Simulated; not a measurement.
YN:
```xyz
2
Lattice="0.0000 2.4479 2.4479 2.4479 0.0000 2.4479 2.4479 2.4479 0.0000" Properties=species:S:1:pos:R:3 pbc="T T T"
N      0.0000     0.0000     0.0000
Y      2.4479     2.4479     2.4479
```

Relaxed with r²SCAN.

Question: Decompose the optical modes at the zone centre into irreducible representations, and say which are infrared and Raman allowed.

Answer: Point group m-3m: Γ_opt = T1u. Infrared: T1u. Raman: none.

Question: Assign frequencies (DFPT, DFT-r²SCAN with PAW potentials; without the LO–TO term).

Answer: T1u 194 cm⁻¹.

Space group Fm-3m (rock salt). Symmetry was held in the r²SCAN relaxation; of distortions, only those at the zone centre were tested. The run is not spin-polarised.

Potentials: the later of the program's two PAW sets.
